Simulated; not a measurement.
Method: PBEsol, scalar-relativistic; no spin polarisation; PAW, 420 eV, 8×8×8 k-mesh, Gaussian smearing of 0.05 eV. The datasets are the program's generated set soft_2.

The calculation on XTi3, where X is one element, gave:

```
Space group                                           : Fm-3m (No. 225)
Conventional cell                                     : a = 6.748 Å, b = 6.748 Å, c = 6.748 Å, α = 90.00°, β = 90.00°, γ = 90.00°
Volume                                                : 19.21 Å³/atom
Band gap                                              : zero (metallic)
Density of states at the Fermi level                  : 1.7 states/(eV·atom)
f electrons (orthogonalised atomic orbitals)          : X 0.72
Formation energy from the elements (0 K, uncorrected) : 0.13 eV/atom (unstable against the elements)
```

Sites: X on 4a, Ti on 8c, Ti on 4b.

**Question.** Which element is X?
A. Ra
B. Th
C. Ac
D. Pa

**Answer.** B. X is Th, so the compound is ThTi3.

The chain of runs began from a structure of the Materials Project database, expanded in volume; all values here are this work's own. Such entries can be computed or ordered models and not known phases.

These numbers lack spin–orbit coupling.

Run time: the PBEsol single point behind this (4 atoms in its input) took 4.2 s (wall time) on 4 threads (processor not recorded). The program was a development build.
